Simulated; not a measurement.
# CoO: how the k-point mesh moves the results

The calculation used DFT PBEsol, scalar-relativistic, plane waves, PAW.

```
Co O
1.0
    -1.52750    1.49414    2.09350
     1.51026   -1.49439    2.08134
     1.52671    1.49360   -2.09368
Co O
1 1
Direct
  0.00625 0.98675 0.95061
  0.48404 0.47421 0.95620
```

```json
{
 "plane-wave cutoff": "420 eV",
 "occupation rule": "Gaussian smearing, 0.1 eV",
 "list of starting moments (μB, in atom order)": "2.74 0.38",
 "check for lower electronic states after the SCF": "on"
}
```

The atoms are held and the k-point mesh is swept. Energies are extrapolated to zero smearing and count from the reference run, 12×12×14. The cell was strained and its atoms displaced at random, so that forces don't vanish. The meshes are Γ-centred. Pressure is positive in compression.

Times are rough; the reference took 2.1 min on 1 thread of Arm Neoverse V2, with other jobs on the host, peak memory 0.92 GiB.

Task: Tried: 1×1×1, 4×4×4, 6×6×6, 6×6×8, 8×8×10, 12×12×14. From which k-point mesh on does the energy per atom stay within 100, 10 and 1 meV of the reference?

Result: 4×4×4 for 100 meV, 4×4×4 for 10 meV, 8×8×10 for 1 meV. The reference itself isn't shown to be converged. At 4×4×4, where the energy is within 10 meV, force components still miss by up to 0.083 eV/Å, where the largest force is 0.171 eV/Å.

| mesh | ΔE (meV/atom) | P (GPa) | largest change of a force component (eV/Å) | cell moment (μB) | irreducible points | wall time (s) |
| --- | --- | --- | --- | --- | --- | --- |
| 1×1×1 | 3768 | 13.35 | 7.252 | 3.00 | 1 | 1.7 |
| 4×4×4 | -3.93 | -12.02 | 0.083 | 2.44 | 36 | 5.4 |
| 6×6×6 | -3.05 | -8.02 | 0.044 | 2.80 | 112 | 14 |
| 6×6×8 | -2.00 | -7.45 | 0.026 | 2.85 | 148 | 18 |
| 8×8×10 | -0.53 | -6.71 | 0.007 | 2.91 | 324 | 42 |
| 12×12×14 | 0.00 | -6.43 | 0.000 | 2.93 | 1012 | 130 |

The check for lower electronic states wasn't made in the run 1×1×1. Moments started parallel; other magnetic orders weren't tried and can lie lower.